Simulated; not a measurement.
Values for one crystal, relaxed and computed with PBEsol in a plane-wave PAW code; other levels are named.

- Volume per atom: 20.77 Å³
- Electronic character: no gap, with almost no states at the Fermi level (zero-gap or semimetallic)
- Density of states at the Fermi level: 0.01 states/eV per atom (mean over ±0.08 eV)
- Debye temperature from the elastic constants: 331 K
- Gap with spin–orbit coupling: none (metallic)
- Mechanical stability: stable (all eigenvalues of C positive)
- Bulk modulus (Birch–Murnaghan fit): 67.2 GPa

Task: Pick the material that matches.
A. Ga2BiAs, R3m (Ga on 3a, Ga on 3a, Bi on 3a, As on 3a)
B. Ga2BiAs, P-4m2 (Ga on 2g, Bi on 1a, As on 1c)
C. GaAs, Pa-3 (Ga on 8c, As on 8c)
D. AsRu, Pnma (As on 4c, Ru on 4c)

Result: C, GaAs, Pa-3 (Ga on 8c, As on 8c)

The workflow started from a Materials Project entry (that database holds measured and hypothetical structures alike); the Crystallography Open Database copy checked does not list it. It is not the phase usual at ambient conditions (space group No. 216). The cell was relaxed with PBEsol under the symmetry of its start; whether a distortion lowers the energy is not shown. As this level gives no gap, shear constants depend on the k-mesh and smearing (Fermi–Dirac, 0.1 eV here). Scalar-relativistic: spin–orbit coupling is off unless named, which matters more the heavier the elements.

Potentials: the later of the program's two PAW sets.
